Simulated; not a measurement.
# ThSi$_{2}$Pt$_{2}$: reading a single point

```
Si Pt Th
1.0
     0.00000    4.29902    0.00000
     4.29902    0.00000    0.00000
     2.14951    2.14951   -4.94270
Si Pt Th
2 2 1
Cartesian
  2.1495 2.1495 -1.2357
  4.2990 4.2990 -3.7070
  2.1495 4.2990 -2.4713
  4.2990 2.1495 -2.4713
  0.0000 0.0000 0.0000
```

Method: r2SCAN, no spin polarisation; PAW, plane waves to 500 eV, 9×9×9 Γ-centred mesh, methfessel-paxton occupations (width 0.1493 eV), atoms fixed.

Q: Metal or insulator?

A: It is a metal, with about 2.4 states/eV a cell as the mean within 0.25 eV of the Fermi level, mostly Pt d (31 %), Th d (23 %) and Si p (23 %).

Q: Where is the largest force?

A: The largest is on Si2 (and as large on other atoms): 0.52 eV/Å, components (0.00, 0.00, -0.52). It makes 0° with the line to a nearest neighbour, Si1 at 2.47 Å, pointing towards it.

Q: Give the Bader charges.

A: Bader charges in e: Th +1.97, Si +0.35, Pt -1.33. In the mean Th gives up most and Pt takes most.

Q: Is it stable against the elements?

A: -1.07 eV an atom against the elements' usual phases (free molecules for gases, crystals otherwise, with no correction for O₂ or N₂), so it is bound against them; other compounds may still compete. Relaxing would lower it.

Q: Is the cell too large or too small?

A: The pressure is -1.8 GPa (compression positive), so with the atoms held at these fractions the cell would first shrink.

Origin: a database entry at a rescaled volume.

The run behind this (5 atoms in its input) took 78 s (wall time) on one thread (processor not recorded). The program was a development build.
